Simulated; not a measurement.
The relaxed structure here is a generated cell of ZrSe2: the first start was made by placing the elements on the sites of a structure type, and the end was not matched to a known phase here, so it may be hypothetical. Known forms of ZrSe2 include space group No. 164.

The end point of a relaxation of ZrSe2. Space group I4/mmm (No. 139), AFLOW prototype AB2_tI6_139_a_e (C11_b, as in Si2Mo). All values below come from PBEsol (plane waves to 420 eV, PAW, scalar-relativistic).

Space group I4/mmm (No. 139); a = b = 3.533 Å, c = 9.001 Å, α = β = γ = 90.00°

```csv
atom,site,symmetry,x,y,z
Zr,2a,4/mmm,0.0000,0.0000,0.0000
Se,4e,4mm,0.0000,0.0000,0.3440
```
(The calculation used a cell of 3 atoms; values per cell refer to that cell.)

Volume per atom: 18.72 Å³
Band gap: zero (metallic)
Density of states at the Fermi level: about 0.26 states/eV/atom (0.05 eV Fermi–Dirac broadening, 18×18×18 k-mesh)
Shortest distances: Se–Se 2.81 Å; Se–Zr 2.87 Å; Zr–Zr 3.53 Å
k-mesh: 18×18×18

Band energies at high-symmetry points (eV from the Fermi level; labels of this space group; no spin-orbit coupling), from −5 eV up to 2.6 eV:

```
point                                              energies
-----  ----------------------------------------------------
Γ                  -3.44 -3.44 -1.67 -0.71 -0.71 -0.44 1.68
X                                    -3.42 -3.12 -0.90 1.65
P                                   -4.95 -3.26 -3.26 -1.99
N                         -3.26 -2.12 -1.52 -0.81 1.01 1.04
M      -3.56 -3.13 -3.13 -1.92 -1.33 -0.98 -0.98 -0.20 1.75
S         -4.13 -3.34 -3.19 -0.40 -0.01 0.76 1.13 2.47 2.53
S0        -4.13 -3.34 -3.19 -0.40 -0.01 0.76 1.13 2.47 2.53
R                                    -3.33 -3.32 -1.08 1.66
```

No spin polarisation in the result.

The run could not lose the symmetry of its start, so the end can be a saddle point.
